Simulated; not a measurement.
An input:

Input:
```yaml
crystal:
  lattice:
    - [0.0, 2.920454244, 2.920454244]
    - [2.920454244, 0.0, 2.920454244]
    - [2.920454244, 2.920454244, 0.0]
  atoms:
    - { symbol: Ag, position: [0.0, 0.0, 0.0] }
    - { symbol: Br, position: [0.5, 0.5, 0.5] }
kpoints:
  mp_grid: { grid: [8, 8, 8] }
  band_path:
    path:
      - [[0.0, 0.0, 0.0], [0.5, 0.0, 0.5], [0.625, 0.25, 0.625]]  # Γ-X-U
      - [[0.375, 0.375, 0.75], [0.0, 0.0, 0.0], [0.5, 0.5, 0.5], [0.5, 0.25, 0.75], [0.5, 0.0, 0.5]]  # K-Γ-L-W-X
      - [VBM, CBM]
    npoints: 18
basis: { xc_grid: 2 }
hamiltonian:
  xc: pbe
  pseudopotentials: { kind: paw }
scf:
  n_extra_bands: 8
  convergence: { dr2_threshold: 0.0000000001 }
  occupations: { method: fixed }
checkpoint: { write: static.run }
output:
  forces: true
  stress: true
  eigenvalues: true
  cutoff_correction: 700 eV
  dos:
    e_range: [-15.0, 12.0]
    de: 0.05
    nscf_kmesh: { grid: [12, 12, 12] }
    projected: { site_lists: { cell: [Ag, Br] } }
```

### Question
How many symmetry operations and irreducible k-points will the run report?

### Answer
48 operations, 29 of 512 k-points.

### Question
With a cutoff of 420 eV, how many plane waves at Γ?

### Answer
941.

It took very roughly 12 core-seconds on shared server cores.

Space group Fm-3m (rock salt). Symmetry was held in the PBE relaxation. The run is not spin-polarised.

Potentials: the later of the program's two PAW sets.

The program is a plane-wave DFT code.
